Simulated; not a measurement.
**O started midway between two neighbours in α-quartz SiO2, 73 atoms, charge 0**

Method: DFT, PBEsol, PAW, plane waves.

Command:

```sh
dft run in.yaml --threads 2 --pin off --max-ram 20900MiB --runs-dir r --events-out ev --progress --plain --backend cuda --devices 0, --max-vram 18GiB
```

The input less its lattice and atoms:

```yaml
crystal:
  symmetry: { detect: false }
kpoints:
  mp_grid: { grid: [1, 1, 1], shift: [0.25, 0.25, 0.25] }
hamiltonian:
  xc: pbesol
scf:
  occupations: { method: fermi_dirac, width: 0.01 }
relax:
  f_tol: 0.03
  max_steps: 80
  escape_saddle: false
  adjacent_minimum: "off"
output:
  forces: true
  eigenvalues: true
  populations: true
```

Start:

```
Si O
1.0
     9.90164    0.00000    0.00000
    -4.95082    8.57507    0.00000
     0.00000    0.00000   10.88588
Si O
24 49
Direct
  0.23639 0.00276 0.16944
  0.23556 0.00049 0.66705
  0.23227 0.50030 0.16390
  0.23601 0.50203 0.66915
  0.73740 0.00181 0.16788
  0.73306 0.99803 0.66648
  0.73550 0.49716 0.16928
  0.73167 0.49717 0.66793
  0.00007 0.23438 0.33085
  0.99979 0.23399 0.83517
  0.00219 0.73727 0.33102
  0.00009 0.73498 0.83273
  0.49804 0.23679 0.33325
  0.50212 0.23515 0.83541
  0.49496 0.73430 0.33005
  0.49855 0.73440 0.83384
  0.26137 0.26228 0.00157
  0.25274 0.20291 0.48042
  0.26654 0.76570 0.99763
  0.26908 0.76664 0.50000
  0.76032 0.26754 0.99963
  0.76363 0.26595 0.50318
  0.76667 0.76784 0.00111
  0.76517 0.76439 0.50114
  0.20721 0.13388 0.10569
  0.20659 0.13397 0.60776
  0.20533 0.63260 0.10855
  0.20717 0.63197 0.60425
  0.70653 0.13123 0.10795
  0.70549 0.13149 0.60823
  0.70622 0.63706 0.10736
  0.70593 0.63112 0.60434
  0.36238 0.07503 0.27312
  0.36609 0.07268 0.77546
  0.36749 0.57329 0.27602
  0.36550 0.57147 0.77356
  0.86995 0.07289 0.27145
  0.86534 0.07733 0.77096
  0.86664 0.56929 0.27188
  0.86829 0.56911 0.77357
  0.42767 0.29613 0.43984
  0.42702 0.29555 0.94187
  0.42684 0.79563 0.44030
  0.42795 0.79202 0.94215
  0.93054 0.29776 0.44229
  0.92502 0.29461 0.93692
  0.92792 0.78943 0.44113
  0.92559 0.79075 0.93979
  0.13290 0.20204 0.39491
  0.13525 0.20560 0.89199
  0.13401 0.70641 0.39323
  0.12932 0.70749 0.89156
  0.63388 0.20834 0.39186
  0.62783 0.20695 0.89370
  0.63362 0.70882 0.39613
  0.63415 0.70942 0.89397
  0.07610 0.36995 0.22806
  0.07184 0.36631 0.72936
  0.07643 0.86759 0.22529
  0.07529 0.86631 0.72338
  0.57427 0.36438 0.22681
  0.57288 0.36805 0.72620
  0.57183 0.86568 0.22817
  0.57213 0.86676 0.72598
  0.29114 0.42563 0.05753
  0.30634 0.48301 0.58240
  0.29249 0.92397 0.05418
  0.29083 0.92543 0.55997
  0.79260 0.42760 0.05981
  0.79299 0.42755 0.56011
  0.78997 0.92538 0.05938
  0.79171 0.92505 0.56405
  0.27627 0.34236 0.53059
```

Steps:

```
 step  energy less the first (eV)  largest force component (eV/Å)
start                       0.000                          30.971
    1                      -8.051                          10.780
    2                     -11.289                           3.513
    3                     -12.428                           1.321
    4                     -13.021                           1.442
    5                     -13.458                           1.539
    6                     -13.673                           2.244
    7                     -14.047                           0.577
    8                     -14.157                           0.218
    9                     -14.177                           0.053
   10                     -14.178                           0.050
   11                     -14.178                           0.071
   12                     -14.178                           0.007
   13                     -14.178                           0.007
```

End:

```xyz
73
Lattice="9.9016 0.0000 0.0000 -4.9508 8.5751 0.0000 0.0000 0.0000 10.8859" Properties=species:S:1:pos:R:3 pbc="T T T"
Si    2.2992    0.0089    1.8267
Si    2.2992    0.0161    7.2238
Si   -0.1698    4.2770    1.7856
Si   -0.2057    4.4427    7.5052
Si    2.2871    8.5199    1.7864
Si    2.3192    8.5444    7.2642
Si    4.8326    4.2573    1.8023
Si    4.8798    4.2671    7.2362
Si    8.7542    1.9435    3.5633
Si    8.7508    1.9919    9.0649
Si    6.2507    6.2912    3.6319
Si   -3.6016    6.3108    9.0487
Si    3.8655    1.9553    3.5920
Si    3.7840    2.0231    9.0566
Si    1.2855    6.2622    3.6332
Si    1.2648    6.4217    9.2267
Si    1.3100    2.2700   10.8833
Si    1.3193    2.0958    5.2382
Si   -1.1606    6.6096    0.0140
Si   -1.1886    6.5427    5.4639
Si    6.2570    2.2299   10.8676
Si    6.3286    2.2296    5.4226
Si    3.8067    6.5284    0.0014
Si    3.7691    6.5135    5.4352
O     1.3754    1.1828    1.2031
O     1.3334    1.1393    6.5437
O    -1.1068    5.4329    1.1344
O    -1.1491    5.4678    6.6853
O     6.3009    1.0904    1.1335
O     6.3348    1.1119    6.6011
O     3.8793    5.3949    1.1577
O     3.9244    5.4004    6.5965
O     3.3304    0.5724    2.9461
O     3.2307    0.6612    8.3798
O     0.7747    4.8942    2.9435
O     0.4895    5.0617    8.8215
O     8.1616    0.5809    2.9456
O     8.2404    0.6093    8.3967
O     5.7629    4.8972    2.9664
O     5.8359    4.9067    8.3855
O     2.8356    2.3851    4.7702
O     2.7703    2.5200   10.2253
O     0.2762    6.7537    4.8087
O     0.3335    7.0371   10.4064
O     7.8130    2.4250    4.7993
O     7.7245    2.4718   10.2262
O     5.2169    6.7997    4.7699
O     5.2653    6.7565   10.2211
O     0.3550    1.5414    4.0612
O     0.3066    1.7348    9.7223
O    -2.2023    6.0264    4.3071
O    -2.1151    6.1179    9.6740
O     5.3353    1.7417    4.2304
O     5.2387    1.7364    9.7070
O     2.7485    6.0028    4.2808
O     2.7519    6.0574    9.7461
O    -1.0994    3.1162    2.4390
O    -1.0687    3.1388    7.9120
O    -3.5797    7.4354    2.4848
O    -3.5888    7.4530    7.8932
O     3.8959    3.1056    2.4501
O     3.9214    3.1544    7.9102
O     1.3521    7.3893    2.4649
O     1.3597    7.4336    7.9615
O     0.7737    3.6635    0.6184
O     1.1893    4.1215    6.6666
O    -1.7830    7.9643    0.6198
O    -1.7060    7.9601    6.0632
O     5.7692    3.6300    0.6354
O     5.8070    3.6243    6.0647
O     3.2739    7.9132    0.6476
O     3.2276    7.8860    6.0981
O     0.5452    3.5358    5.4830
```

The calculation finished and met its thresholds.

Time: 78 s of wall time on one NVIDIA H100 with 2 processor threads, on a host shared with other runs; peak host memory 1.4 GiB.

(1) How much energy did the relaxation gain, and which atom moved most?

The one k point has no symmetry partners, which can distort the end along one axis.

Answers

(1) 14.18 eV in 13 steps, from a start with small random displacements (neighbours that lie too close to an added atom are first pushed off); atom 73 (O) moved 0.83 Å, the median atom 0.07 Å (drift of the whole cell removed).
